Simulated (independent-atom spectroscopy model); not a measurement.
## X-ray reflectivity of La / Pd / Si

Simulated: specular X-ray reflectivity by Parratt recursion with Névot-Croce roughness and Henke factors; no beam divergence or background; θ is the grazing angle of incidence, not 2θ. Photon energy 10000 eV; layers from the top.

```tsv
layer	density (g/cm³)	thickness (nm)	roughness of its top (nm)
La	5.32	10.1	0.97
Pd	11.56	1.68	0.56
Si	2.33	substrate	0.38
```

(θ (°), log₁₀ R): (0.100, -0.05), (0.150, -0.08), (0.200, -0.17), (0.250, -0.37), (0.300, -0.88), (0.350, -2.37), (0.400, -1.78), (0.450, -1.49), (0.500, -1.60), (0.550, -1.92), (0.600, -2.36), (0.650, -2.46), (0.700, -2.31), (0.750, -2.29), (0.800, -2.40), (0.850, -2.62), (0.900, -2.85), (0.950, -2.95), (1.000, -2.96), (1.050, -2.99), (1.100, -3.10), (1.150, -3.26), (1.200, -3.43), (1.250, -3.55), (1.300, -3.63), (1.350, -3.72), (1.400, -3.83), (1.450, -3.98), (1.500, -4.13), (1.550, -4.27), (1.600, -4.39), (1.650, -4.50), (1.700, -4.63), (1.750, -4.78), (1.800, -4.92), (1.850, -5.05), (1.900, -5.16), (1.950, -5.27), (2.000, -5.37), (2.050, -5.46), (2.100, -5.55), (2.150, -5.62), (2.200, -5.69), (2.250, -5.75), (2.300, -5.81), (2.350, -5.87), (2.400, -5.93), (2.450, -5.99), (2.500, -6.05), (2.550, -6.11), (2.600, -6.17), (2.650, -6.24), (2.700, -6.31), (2.750, -6.38), (2.800, -6.46), (2.850, -6.54), (2.900, -6.62), (2.950, -6.70), (3.000, -6.79), (3.050, -6.88)

The reflectivity stays below one half from 0.25° on. Away from its ends the grid shows 2 minima deeper than 0.02 in log₁₀ R, and log₁₀ R is -6.9 at 3.05°.
